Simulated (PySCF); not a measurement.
# C2HCl2 (SMILES Cl[C]=CCl, multiplicity 2): values from several kinds of calculation

**Molecular properties.** Dipole moment: 0.77 D (CAM-B3LYP/def2-TZVPD, PySCF) [1]. Dipole moment: 0.67 D (PBE/def2-TZVPD, PySCF) [2]. Dipole moment: 0.78 D (r2SCAN/def2-TZVPD, PySCF) [2]. Mean static polarisability: 54.8 bohr³ (CAM-B3LYP/def2-TZVPD, PySCF) [1]. Mean static polarisability: 57.5 bohr³ (PBE/def2-TZVPD, PySCF) [2]. Mean static polarisability: 55.5 bohr³ (r2SCAN/def2-TZVPD, PySCF) [2].

[1] gas phase, geometry r2SCAN-D4/def2-SVP. [2] gas phase, geometry B3LYP-D3(BJ)/def2-SVP.

Read each number with its level of theory.
